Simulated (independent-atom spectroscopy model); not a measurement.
**X-ray reflectivity of W / Si / In / SiO₂**

Calculated: specular X-ray reflectivity by Parratt recursion with Névot-Croce roughness and Henke factors; no beam divergence or background; θ is the grazing angle of incidence, not 2θ. Photon energy 8047.8 eV; layers from the top.

```
layer  density (g/cm³)  thickness (nm)  roughness of its top (nm)
    W            17.87            6.51                       0.87
   Si             2.31            8.48                       0.75
   In             6.93            22.8                       0.46
 SiO₂              2.2       substrate                       0.61
```

```tsv
θ (°)	log₁₀ R
0.08	-0.01
0.11	-0.02
0.14	-0.02
0.17	-0.03
0.2	-0.03
0.23	-0.04
0.26	-0.05
0.29	-0.06
0.32	-0.12
0.35	-0.12
0.38	-0.11
0.41	-0.15
0.44	-0.16
0.47	-0.22
0.5	-0.32
0.53	-0.38
0.56	-0.49
0.59	-0.69
0.62	-0.77
0.65	-0.85
0.68	-1.06
0.71	-1.27
0.74	-1.37
0.77	-1.65
0.8	-2.32
0.83	-3.42
0.86	-4.55
0.89	-3.02
0.92	-2.37
0.95	-2.27
0.98	-2.48
1.01	-2.57
1.04	-2.45
1.07	-2.55
1.1	-2.86
1.13	-2.79
1.16	-2.60
1.19	-2.66
1.22	-2.88
1.25	-2.93
1.28	-2.89
1.31	-3.06
1.34	-3.52
1.37	-4.29
1.4	-4.56
1.43	-4.51
1.46	-4.16
1.49	-3.98
1.52	-4.21
1.55	-4.92
```

The reflectivity stays below one half from 0.5° on. Away from its ends the grid shows 5 minima deeper than 0.02 in log₁₀ R, and log₁₀ R is -4.9 at 1.55°. Above the critical angle this step would barely resolve the fastest fringes.
